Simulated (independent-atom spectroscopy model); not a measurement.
X-ray reflectivity of SiC / Si / Al₂O₃

Model calculation of the specular X-ray reflectivity by Parratt recursion with Névot-Croce roughness and Henke factors; no beam divergence or background; θ is the grazing angle of incidence, not 2θ. Photon energy 8047.8 eV; layers from the top.

```tsv
layer	density (g/cm³)	thickness (nm)	roughness of its top (nm)
SiC	3	2.09	0.22
Si	2.31	14.5	0.7
Al₂O₃	3.95	substrate	0.29
```

(θ (°), log₁₀ R): (0.100, -0.01), (0.150, -0.01), (0.200, -0.03), (0.250, -0.10), (0.300, -0.68), (0.350, -1.10), (0.400, -1.81), (0.450, -3.10), (0.500, -2.26), (0.550, -2.10), (0.600, -2.29), (0.650, -2.83), (0.700, -3.44), (0.750, -2.97), (0.800, -2.78), (0.850, -2.90), (0.900, -3.30), (0.950, -3.90), (1.000, -3.60), (1.050, -3.33), (1.100, -3.36), (1.150, -3.66), (1.200, -4.26), (1.250, -4.22), (1.300, -3.85), (1.350, -3.79), (1.400, -4.00), (1.450, -4.53), (1.500, -4.81), (1.550, -4.34), (1.600, -4.18), (1.650, -4.31), (1.700, -4.75), (1.750, -5.27), (1.800, -4.78), (1.850, -4.53), (1.900, -4.58), (1.950, -4.92), (2.000, -5.52), (2.050, -5.19), (2.100, -4.85), (2.150, -4.82), (2.200, -5.06), (2.250, -5.60), (2.300, -5.57), (2.350, -5.16), (2.400, -5.05), (2.450, -5.21), (2.500, -5.65), (2.550, -5.91)

The reflectivity stays below one half from 0.3° on. Away from its ends the grid shows 8 minima deeper than 0.02 in log₁₀ R, and log₁₀ R is -5.9 at 2.55°.
